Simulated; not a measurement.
Unnamed-code input:

Unnamed-code input:
```yaml
crystal:
  lattice:
    - [3.5563617659, 0.0, 0.0]
    - [-1.7781808829, 3.0798996343, 0.0]
    - [0.0, 0.0, 3.357263117]
  atoms:
    - { symbol: C, position: [0.232402342, 0.464804684, 0.25] }
    - { symbol: C, position: [0.535195316, 0.767597658, 0.5833333333] }
    - { symbol: C, position: [0.232402342, 0.767597658, 0.9166666667] }
    - { symbol: C, position: [0.767597658, 0.535195316, 0.75] }
    - { symbol: C, position: [0.464804684, 0.232402342, 0.0833333333] }
    - { symbol: C, position: [0.767597658, 0.232402342, 0.4166666667] }
kpoints:
  mp_grid: { grid: [9, 9, 8] }
hamiltonian:
  xc: pbesol
  pseudopotentials: { paw: { folder: ./paw }, kind: paw }
scf:
  occupations: { method: fixed }
elastic: { mode: relaxed_ion, stencil: two_point, amplitude: 0.005, f_tol: 0.0005 }
output: { polarization: {} }
```

Output (shortened):

```
Pseudopotentials: kind: paw
Pseudopotential: C, paw, valence charge 4
Functional definition: PBEsol
Crystal: 6 atoms, lattice volume = 36.773 Å³
Basis set: ecut = 420 eV, 713 PW (Γ), exchange–correlation on 48×48×48 points (8 copies of the dense FFT grid, shifted against one another)
Bands: 18, of which v1, the nominal top of the filled ones, is band 12 counted from 1 (11 counted from 0)
Symmetry: 12 space group operations
Space group: P6122 (ITA 178), of the structure as read, at distance tolerance 3.3e-5 Å
k-points: 60 of 648 (time reversal used)
PAW frozen core: C, regenerated for the run's functional, and the local potential with it
Initial density: superposition of atomic densities (chi_scale 0.1, normalization cell)
Initial wavefunctions: pseudopotential atomic-orbital guess
Eigensolver: davidson
Functional: x = pbesol(κ = 0.804, μ = 0.12345679012345678), c = pbesol(β = 0.046)
all-band conjugate gradients solve this SCF's bands
SCF 1 converged in 9 iterations: F = -1479.237078 eV  dr2 = 6.27e-16
Crystal: 6 atoms, lattice volume = 36.589 Å³
Basis set: ecut = 420 eV, 697 PW (Γ), exchange–correlation on 48×48×48 points (8 copies of the dense FFT grid, shifted against one another)
Symmetry: 4 space group operations
k-points: 125 of 648 (time reversal used)
Initial density: handed on by an earlier stage of this run
Initial wavefunctions: pseudopotential atomic-orbital guess (no wavefunctions were taken with the density)
SCF 2 converged in 8 iterations: F = -1479.234141 eV  dr2 = 6.95e-14
relax step   1: F+E_penalty+E_count = -1479.23414055 eV  Δ(F+E_penalty+E_count) = +0.000e0 eV  max|allowed force component| = 7.302e-2 eV/Å  Δτ_max = 0.0000 Å  (8 SCF iters, accepted)
density extrapolation: transplant  |δρ|_rms = 1.080e-1 e/Å³  SAD shift = 8.653e-4 e/Å³
Crystal: 6 atoms, lattice volume = 36.589 Å³
Initial wavefunctions: those handed on with the density
SCF 3 converged in 8 iterations: F = -1479.234356 eV  dr2 = 2.77e-15
relax step   2: F+E_penalty+E_count = -1479.23435642 eV  Δ(F+E_penalty+E_count) = -2.159e-4 eV  max|allowed force component| = 3.676e-2 eV/Å  Δτ_max = 0.0016 Å  (8 SCF iters, accepted)
density extrapolation: transplant  |δρ|_rms = 1.080e-1 e/Å³  SAD shift = 8.857e-4 e/Å³
Crystal: 6 atoms, lattice volume = 36.589 Å³
SCF 4 converged in 7 iterations: F = -1479.234424 eV  dr2 = 3.71e-14
relax step   3: F+E_penalty+E_count = -1479.23442437 eV  Δ(F+E_penalty+E_count) = -6.795e-5 eV  max|allowed force component| = 1.015e-2 eV/Å  Δτ_max = 0.0009 Å  (7 SCF iters, accepted)
density extrapolation: transplant  |δρ|_rms = 1.080e-1 e/Å³  SAD shift = 2.398e-4 e/Å³
[...]
relax step   1: F+E_penalty+E_count = -1479.23557514 eV  Δ(F+E_penalty+E_count) = +0.000e0 eV  max|allowed force component| = 4.663e-2 eV/Å  Δτ_max = 0.0000 Å  (9 SCF iters, accepted)
density extrapolation: transplant  |δρ|_rms = 1.071e-1 e/Å³  SAD shift = 3.844e-4 e/Å³
Crystal: 6 atoms, lattice volume = 36.773 Å³
SCF 23 converged in 8 iterations: F = -1479.235638 eV  dr2 = 4.83e-14
relax step   2: F+E_penalty+E_count = -1479.23563825 eV  Δ(F+E_penalty+E_count) = -6.311e-5 eV  max|allowed force component| = 2.254e-2 eV/Å  Δτ_max = 0.0005 Å  (8 SCF iters, accepted)
density extrapolation: transplant  |δρ|_rms = 1.071e-1 e/Å³  SAD shift = 4.368e-4 e/Å³
Crystal: 6 atoms, lattice volume = 36.773 Å³
SCF 24 converged in 8 iterations: F = -1479.235664 eV  dr2 = 1.67e-14
relax step   3: F+E_penalty+E_count = -1479.23566398 eV  Δ(F+E_penalty+E_count) = -2.573e-5 eV  max|allowed force component| = 4.081e-4 eV/Å  Δτ_max = 0.0005 Å  (8 SCF iters, accepted)
Crystal: 6 atoms, lattice volume = 36.773 Å³
SCF 25 converged in 6 iterations: F = -1479.235664 eV  dr2 = 6.58e-14
Crystal: 6 atoms, lattice volume = 36.773 Å³
SCF 26 converged in 9 iterations: F = -1479.235575 eV  dr2 = 1.71e-14
relax step   1: F+E_penalty+E_count = -1479.23557514 eV  Δ(F+E_penalty+E_count) = +0.000e0 eV  max|allowed force component| = 4.663e-2 eV/Å  Δτ_max = 0.0000 Å  (9 SCF iters, accepted)
density extrapolation: transplant  |δρ|_rms = 1.071e-1 e/Å³  SAD shift = 3.844e-4 e/Å³
Crystal: 6 atoms, lattice volume = 36.773 Å³
SCF 27 converged in 8 iterations: F = -1479.235638 eV  dr2 = 4.96e-14
relax step   2: F+E_penalty+E_count = -1479.23563825 eV  Δ(F+E_penalty+E_count) = -6.311e-5 eV  max|allowed force component| = 2.254e-2 eV/Å  Δτ_max = 0.0005 Å  (8 SCF iters, accepted)
density extrapolation: transplant  |δρ|_rms = 1.071e-1 e/Å³  SAD shift = 4.368e-4 e/Å³
Crystal: 6 atoms, lattice volume = 36.773 Å³
SCF 28 converged in 8 iterations: F = -1479.235664 eV  dr2 = 1.53e-14
relax step   3: F+E_penalty+E_count = -1479.23566398 eV  Δ(F+E_penalty+E_count) = -2.573e-5 eV  max|allowed force component| = 4.081e-4 eV/Å  Δτ_max = 0.0005 Å  (8 SCF iters, accepted)
Crystal: 6 atoms, lattice volume = 36.773 Å³
SCF 29 converged in 6 iterations: F = -1479.235664 eV  dr2 = 6.37e-14
SCF converged after 9 iterations
Free energy (F): -1479.237078 eV
Harris-Foulkes:  -1479.237078 eV  (|F-HF|=4.55e-13)
Internal energy: -1479.237078 eV  (E = F + TS)
E sigma→0 (E₀):  -1479.237078 eV
Fermi energy:    10.011217 eV
--- Per-component energies (eV) ---
  E_band       = 75.425788
  E_kinetic    = 535.901026
  E_local      = -441.289681  (includes V_loc(G=0)·N_el)
  E_nonlocal   = 139.128820
  E_hartree    = 119.825112
  E_xc         = -283.854035
  E_vxc        = -351.536585  (∫ρ·V_xc dr)
  E_paw        = -576.110606  (= ΣΔE_a)
  E_vpaw       = -46.428125  (= ΣTr[D̂ρ^β])
  E_aug_tail   = 0.000109  (compensation charges beyond the density's cutoff)
  E_ewald      = -972.964425
  E_core_change = 0.126603  (= ΣΔE_core)
  E_smearing   =  0.000000  (= −TS)
  E_closure    = 0.000000  (closes the sum)
  Σ components = -1479.237078   (vs F -1479.237078, Δ=0.00e0)
--- Forces (eV/Å), atoms counted from 1 ---
  atom   1  C      0.00000000     0.00005725     0.00000000
  atom   2  C     -0.00004958    -0.00002862     0.00000000
  atom   3  C      0.00004958    -0.00002862     0.00000000
  atom   4  C      0.00000000    -0.00005725     0.00000000
  atom   5  C      0.00004958     0.00002862     0.00000000
  atom   6  C     -0.00004958     0.00002862     0.00000000
  max |Σ_I F_I| component: 1.71e-16 eV/Å
--- Stress (GPa, compression-positive) ---
       -0.005239       0.000000       0.000000
        0.000000      -0.005239       0.000000
        0.000000       0.000000      -0.000910
  P = ⅓ Tr σ = -0.0038 GPa (-0.038 kbar)
  The stress holds the Pulay correction. Without it, at fixed plane waves, as pw.x and ABINIT print it: P = -0.5608 GPa
  The stress includes an estimate of the error left by incomplete SCF convergence (largest component  0.0000 GPa; it does not cover the PAW one-centre terms).
--- Band table (eV; the first three rows and the last of 60) ---
  k-point 0: bands = ["-9.1495", "0.2024", "0.2024", "1.2196", "1.5320", "1.5320", "5.7401", "6.0050", "6.0050", "7.5719", "8.5614", "8.5614", "15.5466", "15.5466", "16.4040", "20.6989", "21.2680", "21.2680"]
  k-point 1: bands = ["-8.9879", "-1.7183", "1.3540", "1.6466", "1.6956", "2.0017", "5.7806", "5.8651", "6.2064", "7.2074", "7.4021", "9.2042", "14.2881", "16.1617", "17.3952", "20.4844", "20.6855", "21.2480"]
  k-point 2: bands = ["-8.5047", "-3.5588", "1.7506", "2.0261", "2.1248", "3.3501", "5.8465", "5.8762", "6.0758", "6.3039", "6.3429", "9.1042", "14.2247", "15.7040", "17.7648", "20.5951", "20.6770", "22.6601"]
  k-point 59: bands = ["-3.7507", "-3.7507", "-3.3881", "-3.3881", "0.5732", "0.5732", "7.9605", "7.9605", "8.5967", "8.5967", "9.3015", "9.3015", "19.7370", "19.7370", "21.0893", "21.0893", "21.4795", "21.4795"]
  band table: 18 of 18 bands, residual norms ≤ 1.0e-3 eV
--- Elastic constants: 3 strain directions × 2 members + reference (group order 12) ---
  dense FFT box of the reference and of every strained cell: 24×24×24
  strains applied: 11, 33, 23; error gains …
  C = ∂σ_k/∂η_j (tension-positive GPa; Voigt order 11 22 33 23 13 12):
       930.203    186.425    133.471      0.000      0.000      0.000
       186.425    930.203    133.471      0.000      0.000      0.000
       133.431    133.431    861.475      0.000      0.000      0.000
         0.000      0.000      0.000    499.613      0.000      0.000
         0.000      0.000      0.000      0.000    499.613      0.000
         0.000      0.000      0.000      0.000      0.000    371.889
  reference stress σ⁰ (GPa):      0.005      0.005      0.001      0.000      0.000      0.000
  moduli (Voigt/Reuss/Hill, GPa): K = 403.17/401.74/402.46   G = 425.46/416.93/421.19   E = 936.78   ν = 0.112
  mechanically stable: yes (min eigenvalue of sym C = 371.89 GPa)
  e, the proper piezoelectric tensor (elastic.mode: relaxed_ion; C/m²; rows x y z; Voigt order 11 22 33 23 13 12):
       0.00000    0.00000    0.00000   -0.10124    0.00000    0.00000
       0.00000    0.00000    0.00000    0.00000    0.10124    0.00000
       0.00000    0.00000    0.00000    0.00000    0.00000    0.00000
  ±, each entry's uncertainty from the finite density of the strings (C/m²), an estimate: the size of the correction for it that the entry includes:
       0.00000    0.00000    0.00000    0.00046    0.00000    0.00000
       0.00000    0.00000    0.00000    0.00000    0.00046    0.00000
       0.00000    0.00000    0.00000    0.00000    0.00000    0.00000
  strain η (Voigt 11):  stress-route row diagonal C_11 = 930.20 GPa, energy-path curvature d²(F+E_count+ΔE)/dδ²/Ω₀ = 930.23 GPa
         δ    σ_11 (GPa)             F (eV)   n_scf  n_hpsi   n_pw
    -5.000e-3      -4.6736       -1479.2344307       5   27056    736   relax 5 steps, max|allowed force component| 1.01e-4 eV/Å
     5.000e-3       4.6285       -1479.2343914       6   32846    738   relax 5 steps, max|allowed force component| 7.40e-5 eV/Å
  strain η (Voigt 33):  stress-route row diagonal C_33 = 861.47 GPa, energy-path curvature d²(F+E_count+ΔE)/dδ²/Ω₀ = 861.31 GPa
         δ    σ_33 (GPa)             F (eV)   n_scf  n_hpsi   n_pw
    -5.000e-3      -4.3214       -1479.2346447       5   13099    732   relax 3 steps, max|allowed force component| 2.59e-5 eV/Å
     5.000e-3       4.2934       -1479.2345838       5   13053    738   relax 3 steps, max|allowed force component| 2.30e-5 eV/Å
  strain η (Voigt 23):  stress-route row diagonal C_44 = 499.61 GPa, energy-path curvature d²(F+E_count+ΔE)/dδ²/Ω₀ = 499.68 GPa
         δ    σ_23 (GPa)             F (eV)   n_scf  n_hpsi   n_pw
    -5.000e-3      -2.4981       -1479.2356640       6   44131    738   relax 3 steps, max|allowed force component| 4.08e-4 eV/Å
     5.000e-3       2.4981       -1479.2356640       6   42915    738   relax 3 steps, max|allowed force component| 4.08e-4 eV/Å
--- Formal polarisation (Berry phase): one branch of a lattice of values; only differences between neighbouring runs are physical ---
  axis  mesh            electronic          ionic      p = total  spread (rad)  least overlap  resolved gap  δp at fixed H ≤   (phases in cycles; p mod 2 …
  b1    9×9×8           0.00000000    12.00000000    12.00000000      0.023004         0.9703        5.0838           1.6e-6
  b2    9×9×8           0.00000000    12.00000000    12.00000000      0.023004         0.9703        5.0838           1.6e-6
  b3    9×9×8          -1.00000000    12.00000000    11.00000000      0.000902         0.9631        5.0838           1.5e-6
  quantum along a1:   0.19342297 e/Å² =   309.897766 µC/cm²
  quantum along a2:   0.19342297 e/Å² =   309.897766 µC/cm²
  quantum along a3:   0.18259442 e/Å² =   292.548511 µC/cm²
  P = (  0.58026892,   1.00505524,   1.00426930) e/Å² = (  929.693299,  1610.276029,  1609.016813) µC/cm²  (mod the quanta)
```

Cost: very roughly 2.5 core-minutes on shared cores.

Space group P6_122. The start of the workflow was typed in or built on a structure type; neither database checked (COD, Materials Project) lists it. It is not the phase usual at ambient conditions (space group No. 194, 227). Symmetry was held in the PBEsol relaxation; phonons on a q-mesh show no instability.

Potentials: the earlier of the program's two PAW sets. The files were generated under PBE; for other functionals the program regenerates the frozen cores, and for LDA and PBEsol the local potential too.

The unnamed code is a plane-wave DFT program.
